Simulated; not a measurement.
Os: how the result moves with the method

Structure: Os in a generated model structure, space group P-1, 2 atoms, 37.43 Å³ an atom.

```
Os
1.0
     4.01181   -0.00984    0.01261
    -2.01443    3.45451   -0.13383
     0.01716   -0.20045    5.41709
Os
2
Direct
  0.65228 0.67282 0.03124
  0.95676 0.37764 0.02033
```

DFT with all electrons, full-potential LAPW; PBE, scalar-relativistic, point nuclei, basis target 0.25 meV an atom. Sampling: 2×2×1 (shift 0.5, 0.5, 0.0) k-points, Fermi–Dirac smearing of 0.15 eV. No spin polarisation. This is a sparse mesh, and the values belong to it. Sphere radii are typed in some runs and not in others. Atoms are numbered as listed.

Forces (eV/Å): Os1 (-4.753, 3.014, 1.847); Os2 (4.753, -3.014, -1.847).

Stress tensor (GPa, compression positive), pressure 6.65 GPa:
```
16.20 -5.15 -0.38
-5.15  7.84  0.34
-0.38  0.34 -4.07
```

(1) Switch to no relativity and a basis target of 0.025 meV, geometry and mesh held. What moves?

(2) Against the first run, what changes with Dirac core shells (Os 2p 3d 3p) and a basis target of 0.025 meV?

Results:

(1) The pressure goes from 6.65 to 11.83 GPa (+5.18), and the forces change by 0.599 eV/Å (r.m.s. over the atoms).

Forces (eV/Å): Os1 (-4.669, 2.689, 1.351); Os2 (4.669, -2.689, -1.351).

(2) The pressure goes from 6.65 to 6.69 GPa (+0.033), and the forces change by 0.004 eV/Å (r.m.s. over the atoms).

Cost: 3 timed runs behind this (PBE single point; inputs of 2 atoms) needed 15 to 40 s of wall time each, on one thread (processor not recorded). Launch command: `dft run in.yaml --backend cpu --pin off --plain --threads 1 --events-out e.ndjson --runs-dir o`. The hosts were shared, and the program was a development build.
